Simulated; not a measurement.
Ba (nearly bcc (W type), Cmcm) at seven volumes, PBEsol (plane waves, PAW), shape and atoms relaxed at each. One row is withheld.

```csv
V (Å³/atom),P (GPa)
52.951,0.99
54.697,0.62
56.443,0.29
58.188,0.00
59.934,?
61.680,-0.50
63.425,-0.71
```

### Question
Fit the shown pressures and predict the withheld one.

### Answer
P = (3/2)B₀(x^(7/2) − x^(5/2))[1 + (3/4)(B′ − 4)(x − 1)] with x = (V₀/V)^(2/3). Least squares on the six rows gives V₀ = 58.173 Å³/atom, B₀ = 9.3 GPa, B′ = 2.76. At V = 59.934, x = 0.9803 and P = -0.27 GPa. The run itself gave -0.26 GPa.

The cell lies within 0.08 Å of space group Im-3m (bcc (W type)), so the lower symmetry may be a remainder of the relaxation. The PBEsol relaxation kept the symmetry of its start; of distortions, only those at the zone centre were tested. Spin–orbit coupling is left out wherever it is not named.

Potentials: the later of the program's two PAW sets.
